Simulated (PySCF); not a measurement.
## C4H8S (SMILES C1CCSC1): values from several kinds of calculation

```tsv
quantity	value	level	conditions
dipole moment	2.06 D	PBE/def2-TZVP, PySCF	[1]
dipole moment	2.14 D	ωB97X/def2-TZVP, PySCF	[1]
highest occupied level	-4.90 eV	PBE/def2-TZVP, PySCF	[1]
highest occupied level	-8.53 eV	ωB97X/def2-TZVP, PySCF	[1]
mean static polarisability	66.0 bohr³	PBE/def2-TZVP, PySCF	[1]
mean static polarisability	63.5 bohr³	ωB97X/def2-TZVP, PySCF	[1]
orbital gap	4.77 eV	PBE/def2-TZVP, PySCF	[1]
orbital gap	11.53 eV	ωB97X/def2-TZVP, PySCF	[1]
```

[1] gas phase, geometry B3LYP-D3(BJ)/def2-SVP.

Levels differ between rows, so values are not all on one footing.
